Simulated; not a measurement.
According to the unnamed program at the PBE level (PAW), ScBRh$_{3}$ in the cubic perovskite structure (Pm-3m) relaxes to a = 4.117 Å. Sc has 12 nearest neighbours from 2.91 Å (cuboctahedral); B has 6 nearest neighbours from 2.06 Å (octahedral). Its formation energy from the elements is -0.76 eV/atom, with no fitted shifts.

Electronic character: metallic (no gap).

The bulk modulus is 197 GPa.

The workflow started from an entry of the Crystallography Open Database (COD). Its standing as an ambient phase is unchecked. Symmetry was held in the PBE relaxation; whether a distortion lowers the energy is not shown. No spin polarisation was allowed. The references are the lowest solids computed at this level, not always the standard phases. Spin–orbit coupling is left out wherever it is not named.

Potentials: the later of the program's two PAW sets.
